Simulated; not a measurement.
**Property card for AlGaAs2**

AlGaAs2:
```xyz
4
Lattice="4.0108 0.0000 0.0000 0.0000 4.0108 0.0000 0.0000 0.0000 5.6596" Properties=species:S:1:pos:R:3 pbc="T T T"
Ga     0.0000     0.0000     0.0000
As     2.0054     0.0000     1.4162
Al     2.0054     2.0054     2.8298
As     0.0000     2.0054     4.2433
```

Space group P-4m2 (No. 115); conventional cell a = b = 4.011 Å, c = 5.660 Å, α = β = γ = 90.00°.

Method: the unnamed program at the PBEsol level (PAW). Structure relaxed to zero pressure with the same functional. Other levels are named where they apply.

**Cell and energy**

```json
{
  "volume_per_atom": "22.76 Å³",
  "density": "4.50 g/cm³",
  "Formation energy from the elements (no fitted shifts)": "-0.37 eV/atom"
}
```

**Electronic structure**

```json
{
 "band_gap": "1.01 eV (direct)",
 "valence_band_maximum": "at Γ",
 "conduction_band_minimum": "at Γ",
 "electron_effective_mass": "0.069, 0.069, 0.11 mₑ (principal values)",
 "Electron effective mass with spin–orbit coupling": "0.068, 0.068, 0.11 mₑ (principal values)",
 "Hole effective mass, band 1 of 2 at the edge": "3.3 along x, 0.41 along z (mₑ)",
 "Hole effective mass, band 2 of 2 at the edge": "0.058 along x, 0.41 along z (mₑ)",
 "Hole effective mass with spin–orbit coupling": "0.11, 0.12, 0.39 mₑ (principal values)",
 "Gap with spin–orbit coupling": "0.91 eV"
}
```

**Mechanics**

```json
{
 "Bulk modulus (Birch–Murnaghan fit)": "70.7 GPa",
 "Pressure derivative B′": "4.4",
 "Elastic constants (relaxed ions, GPa)": "C11 = 134, C12 = 26.9, C13 = 51.8, C33 = 108, C44 = 52.7, C66 = 28.4",
 "mechanical_stability": "stable (all eigenvalues of C positive)",
 "hill_bulk_and_shear_moduli": "70.8 and 41.2 GPa",
 "Young's modulus": "104 GPa",
 "Poisson's ratio": "0.26",
 "debye_temperature_from_the_elastic_constants": "353 K",
 "Piezoelectric stress constants (proper, relaxed ions, C/m²)": "e15 = -0.15, e24 = 0.15, e31 = -0.13, e32 = 0.13"
}
```

**Dielectric response**

```json
{
 "Electronic dielectric constant ε∞ (DFPT)": "11.5 (xx = yy), 11.5 (zz)",
 "Static dielectric constant ε0 (ions relaxed, cell fixed)": "13.5 (xx = yy), 13.5 (zz)",
 "Born charges (a third of the trace)": "Ga +2.23, As -2.14, Al +2.05 e"
}
```

**Phonons**

```json
{
 "Highest zone-centre frequency (without LO–TO term)": "367 cm⁻¹",
 "zone_centre_stability": "no imaginary mode at Γ"
}
```

The start of the workflow was typed in or built on a structure type; neither database checked (COD, Materials Project) lists it. Its standing as an ambient phase is unchecked. The cell was relaxed with PBEsol under the symmetry of its start. Signs of piezoelectric constants follow the polarity of the cell as given. The references are the lowest solids computed at this level, not always the standard phases. Spin–orbit coupling is left out wherever it is not named.

Potentials: the earlier of the program's two PAW sets. The files were generated under PBE; for other functionals the program regenerates the frozen cores, and for LDA and PBEsol the local potential too.
